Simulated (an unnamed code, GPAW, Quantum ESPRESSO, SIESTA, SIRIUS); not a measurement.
One calculation of TiSe, 5 ways

```
Se Ti
1.0
     3.55900    0.00000    0.00000
    -1.77950    3.08218    0.00000
     0.00000    0.00000    6.22000
Se Ti
2 2
Direct
  0.66667 0.33333 0.75000
  0.33333 0.66667 0.25000
  0.00000 0.00000 0.50000
  0.00000 0.00000 0.00000
```

Alike in all runs: task single point; functional PBEsol; k mesh 9 × 9 × 5; occupations fermi-dirac, width 0.05 eV; no spin polarisation; no spin-orbit coupling. Pressure is positive in compression and, in plane waves, holds the error of the finite cutoff, which the unnamed code's Pulay term estimates and takes out.

```tsv
program and potentials	plane-wave cutoff (eV)	notes	pressure (GPa)
unnamed code, unnamed-code PAW	420	potentials made for PBE, which the unnamed code adapts in part; 14 valence electrons an atom on average	-0.65
Quantum ESPRESSO, GBRV 1.5 PBEsol	612	9 valence electrons an atom on average	-0.66
SIESTA, files PseudoDojo sr-pbesol-0.4.1-standard, DZP (energy shift 0.003 Ry; two zetas on semicore shells)	-	atomic basis; 14 valence electrons an atom on average	2.20
SIRIUS, PseudoDojo 0.4.1 PBEsol standard (scalar relativistic)	1177	14 valence electrons an atom on average	-0.71
GPAW, PAW data sets generated for this functional	600	9 valence electrons an atom on average	-0.62
```

The pressure spans -0.71 (SIRIUS, PseudoDojo 0.4.1 PBEsol standard (scalar relativistic)) to 2.20 GPa (SIESTA, files PseudoDojo sr-pbesol-0.4.1-standard, DZP (energy shift 0.003 Ry; two zetas on semicore shells)). The pressure on the cell as given of SIESTA, files PseudoDojo sr-pbesol-0.4.1-standard, DZP (energy shift 0.003 Ry; two zetas on semicore shells) lies far from the others; the cause wasn't traced. Rows in atomic bases carry the error of their basis and grid, which can be large.

Differences between rows come from potentials, basis sets and numerical settings, since the functional is the same but for its coding. Runs on potential files found faulty are left out.

Wall-clock times with 4 atoms in the input: PBEsol single point in the unnamed code, 4.8 s on one thread. The times give a sense of scale. The hosts were shared, so the times are rough. The unnamed code was a development build. The version of Quantum ESPRESSO was 7.5.
